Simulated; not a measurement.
The relaxed structure here is a generated cell of Cd: the first start was made by placing the elements on the sites of a structure type, and the end was not matched to a known phase here, so it may be hypothetical. Known forms of Cd include space group No. 194.

The end point of a relaxation of Cd. Space group I-43d (No. 220), AFLOW prototype A_cI16_220_c (as in Li). Calculation: PBE (plane waves to 420 eV, PAW, scalar-relativistic).

```cif
data_Cd8
_chemical_formula_sum 'Cd8'
_space_group_name_H-M_alt 'P 1'
_space_group_IT_number 1
_cell_length_a 6.22415
_cell_length_b 6.22415
_cell_length_c 6.22415
_cell_angle_alpha 109.471
_cell_angle_beta 109.471
_cell_angle_gamma 109.471
loop_
_space_group_symop_operation_xyz
  'x, y, z'
loop_
_atom_site_label
_atom_site_type_symbol
_atom_site_fract_x
_atom_site_fract_y
_atom_site_fract_z
_atom_site_occupancy
Cd1 Cd 0.42312 0.42312 0.42312 1
Cd2 Cd 0.50000 0.00000 0.07688 1
Cd3 Cd 0.00000 0.07688 0.50000 1
Cd4 Cd 0.07688 0.50000 0.00000 1
Cd5 Cd 0.92312 0.92312 0.92312 1
Cd6 Cd 0.50000 0.00000 0.57688 1
Cd7 Cd 0.00000 0.57688 0.50000 1
Cd8 Cd 0.57688 0.50000 0.00000 1
```

```yaml
volume_per_atom: 23.20 Å³
band_gap: no gap (metallic)
Density of states at the Fermi level: about 0.50 states/eV/atom (0.05 eV Fermi–Dirac broadening, 9×9×9 k-mesh)
shortest_distances: Cd–Cd 3.09 Å
k-mesh: 9×9×9
```

Band energies at high-symmetry points (eV from the Fermi level; labels of this space group; no spin-orbit coupling), from −5 eV up to 5.0 eV:

```json
[
 {"point": "Γ", "energies": "-2.08 -1.90 -1.90 -1.90 -1.66 -1.66 -1.17 -1.17 -1.17 -0.77 -0.77 -0.77 4.20 4.20 4.20 4.78"},
 {"point": "H", "energies": "-4.84 -4.84 -4.84 -4.84 -4.84 -4.84 1.18 1.18 2.10 2.10 2.10 2.10 2.10 2.10"},
 {"point": "N", "energies": "-3.13 -3.13 -3.06 -3.06 -0.14 -0.14 0.53 0.53 3.02 3.02 3.30 3.30 3.34 3.34 4.48 4.48"},
 {"point": "P", "energies": "0.52 0.52 0.70 0.70 0.70 0.70 1.17 1.17 1.17 1.17 2.28 2.28"}
]
```

No spin polarisation in the result.

The run could not lose the symmetry of its start: the end is stationary, and may be a saddle point rather than a minimum.
